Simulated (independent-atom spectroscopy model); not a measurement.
Calculated for a thin film: kinematic factor at the mean atomic weight, Rutherford cross section in the laboratory frame with L'Ecuyer screening, area = atoms × cross section. Energy loss, isotope splitting and nuclear resonances are left out, resolution is ideal, and atoms about as light as the ion give no peak. Conditions: 3 MeV ⁷Li ions, scattering angle 165°.

Question: Which composition gives this spectrum?

| energy (keV) | relative intensity |
| --- | --- |
| 1053 | 11.3 |
| 1826 | 100.0 |
| 2522 | 79.5 |

In this model the signal per atom, relative to the largest, is 0.0355 for the peak at 1053, 0.157 for the peak at 1826, 1.00 for the peak at 2522.

A. Tb₃Al₄Fe₂
B. TbAlFe
C. Tb₂AlFe₃
D. TbAl₄Fe₈

Answer: D. Assignments: 1053 Al, 1826 Fe, 2522 Tb. Intensity over signal per atom gives Al 11.3/0.0355 ≈ 320, Fe 100.0/0.157 ≈ 640, Tb 79.5/1.00 ≈ 80, in the ratio 4 : 8 : 1.
